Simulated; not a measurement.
Level of theory: DFT PBE, scalar-relativistic, plane waves, PAW. All cells share a 420 eV cutoff and Γ-centred k meshes spaced at most about 0.3 Å⁻¹ (about 0.25 or finer for metals, 2π included). No spin polarisation in the final relaxations.

Temperature and zero-point effects are left out. All come from trial cells, and lower structures may exist.

Problem. Which of these relaxed structures of In3BiS3 is the lowest in energy?
A.

```
CELL_PARAMETERS angstrom
5.72916 0.00000 0.00000
0.00000 5.72916 0.00000
0.00000 0.00000 5.72916
ATOMIC_POSITIONS crystal
In 0.50000 0.50000 0.00000
In 0.00000 0.50000 0.50000
In 0.50000 0.00000 0.50000
Bi 0.50000 0.50000 0.50000
S 0.50000 0.00000 0.00000
S 0.00000 0.50000 0.00000
S 0.00000 0.00000 0.50000
```

B.

```
CELL_PARAMETERS angstrom
5.80835 0.00000 0.00000
0.00000 5.80835 0.00000
0.00000 0.00000 5.80835
ATOMIC_POSITIONS crystal
In 0.50000 0.50000 0.00000
In 0.00000 0.50000 0.50000
In 0.50000 0.00000 0.50000
Bi 0.00000 0.00000 0.00000
S 0.00000 0.50000 0.00000
S 0.00000 0.00000 0.50000
S 0.50000 0.00000 0.00000
```

Solution. B. It has space group Pm-3m (No. 221); the next, A, with space group Pm-3m (No. 221), lies 189 meV/atom higher. Counting S atoms around Bi and In (those within 1.25 times the shortest such distance or 1.15 times the sum of covalent radii, 1.27 where that leaves under three; the shortest distance is added where it exceeds 1.18 times the sum of covalent radii), the lowest has In 4, Bi 6 and the next has In 4, Bi 12 from 4.1 Å.

Spin–orbit coupling, which can matter for Bi, is left out. Cells relaxed within their symmetry can be saddle points. Some structure types and database cells were kept out of the candidates from the start, so a known form may be missing.

Of two of the runs behind this (PBE cell relaxation; inputs of 7 atoms), the shorter took 64 s of wall time and the longer 90 s, on one thread of AMD EPYC 7B13 (Zen 3). Launch command: `dft run input.yaml --threads 1 --pin off --max-ram 2560MiB --backend cpu --events-out ev --progress --plain --runs-dir out`. The hosts were shared with other jobs. The program was a development build.
